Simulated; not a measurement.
## Data sheet: YP (DFT)

YP:
```cif
data_P4Y4
_chemical_formula_sum 'Y4 P4'
_space_group_name_H-M_alt 'Fm-3m'
_space_group_IT_number 225
_space_group_name_Hall '-F 4 2 3'
_cell_length_a 5.67027
_cell_length_b 5.67027
_cell_length_c 5.67027
_cell_angle_alpha 90.000
_cell_angle_beta 90.000
_cell_angle_gamma 90.000
loop_
_atom_site_label
_atom_site_type_symbol
_atom_site_symmetry_multiplicity
_atom_site_Wyckoff_symbol
_atom_site_fract_x
_atom_site_fract_y
_atom_site_fract_z
_atom_site_occupancy
Y1 Y 4 a 0.00000 0.00000 0.00000 1
P1 P 4 b 0.50000 0.50000 0.50000 1
```
(The calculation used a cell of 2 atoms; values per cell refer to that cell.)

Space group Fm-3m (No. 225), rock salt; conventional cell a = b = c = 5.6703 Å, α = β = γ = 90.00°.

Method: plane-wave PAW PBE. Geometry: relaxed at this level of theory. Other levels are named where they apply.

Cell and energy:

- Volume per atom: 22.79 Å³
- Density: 4.37 g/cm³
- Formation energy from the elements (no fitted shifts): -1.67 eV/atom

Electronic structure:

* **Electronic character**: metallic (no gap)
* **Density of states at the Fermi level**: 0.10 states/eV per atom (mean over ±0.08 eV)
* **Gap with spin–orbit coupling**: none (metallic)
* **Z2 indices of the occupied bands with spin–orbit coupling**: 0;(000)

Mechanics:

- Bulk modulus (Birch–Murnaghan fit): 85.3 GPa
- Pressure derivative B′: 3.9
- Elastic constants (relaxed ions, GPa): C11 = 199, C12 = 28.9, C44 = 46.1
- Mechanical stability: stable (all eigenvalues of C positive)
- Hill bulk and shear moduli: 85.6 and 59.0 GPa
- Young's modulus: 144 GPa
- Poisson's ratio: 0.22
- Debye temperature from the elastic constants: 427 K

Phonons:

- Highest zone-centre frequency = 239 cm⁻¹
- Zone-centre stability = no imaginary mode at Γ

Charges:

* **Bader charges**: Y +1.76, P -1.76 e

The workflow started from a Materials Project entry (that database holds measured and hypothetical structures alike); the Crystallography Open Database files this formula in space group No. 225, but the cells were not matched. Whether it is the stable phase at ambient conditions was not checked. Symmetry was held in the PBE relaxation. The run is not spin-polarised. As this level gives no gap, shear constants depend on the k-mesh and smearing (Fermi–Dirac, 0.1 eV here). As this level gives no gap, phonon frequencies hold no LO–TO term and depend on the k-mesh and smearing (Fermi–Dirac, 0.1 eV here). The references are the lowest solids computed at this level, not always the standard phases. Scalar-relativistic: spin–orbit coupling is off unless named, which matters more the heavier the elements.

Potentials: the later of the program's two PAW sets.
